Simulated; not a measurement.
# Phonons of LaF3

The computed numbers are results of PBEsol, scalar-relativistic (no spin polarisation) in a plane-wave PAW code at 420 eV, Gaussian smearing of 0.05 eV; PAW files: the program's generated set soft_2.

```
La F
1.0
    -1.90818    1.90818    3.29766
     1.90818   -1.90818    3.29766
     1.90818    1.90818   -3.29766
La F
1 3
Direct
  0.00000 0.00000 0.00000
  0.25000 0.75000 0.50000
  0.75000 0.25000 0.50000
  0.50000 0.50000 0.00000
```

The chain of runs began from a cell from COD that may be a prediction, expanded in volume.

Force constants come from finite displacements in a 2×2×2 supercell (the unit cell's 8×8×8 k-mesh, folded to it); the long-range dipole term is included. Points in reciprocal vectors of this cell: Γ = (0.000, 0.000, 0.000), X = (0.000, 0.000, 0.500), P = (0.250, 0.250, 0.250), N = (0.000, 0.500, 0.000), M = (0.500, 0.500, -0.500), S = (0.334, 0.666, -0.334), S0 = (-0.334, 0.334, 0.334), R = (-0.167, 0.167, 0.500), G = (0.500, 0.500, -0.167).

Task: Is the structure dynamically stable along this path, and where does the spectrum end?

Result: No: a branch is imaginary, down to 158i cm⁻¹ at X. The highest frequency is 450 cm⁻¹, between Γ and M. Points that don't fit the supercell are interpolated. At Γ the polar modes depend on the direction of approach; the table gives the limit along the path's first leg.

Frequencies at the named points (cm⁻¹, imaginary ones negative):
```tsv
point	ω (cm⁻¹)
Γ	0 0 0 86 137 289 294 299 345 345 379 396
X	-158 66 119 130 179 220 238 264 295 365 395 406
P	-68 -68 90 176 176 190 223 235 349 349 362 427
N	57 70 93 125 194 195 277 287 314 349 386 410
M	-35 -35 123 123 175 246 246 251 327 372 372 408
S	31 84 132 134 169 190 265 272 332 363 364 414
S0	31 84 132 134 169 190 265 272 332 363 364 414
R	-110 95 104 126 190 202 226 284 313 352 392 409
G	-110 95 104 126 190 202 226 284 313 352 392 409
```


Cost: 81 s on 4 threads of Intel(R) Xeon(R) 6975P-C (Granite Rapids), with other jobs on the host, peak memory 2.9 GiB.

For elements this heavy, spin–orbit coupling would shift levels and gaps; it isn't included here.
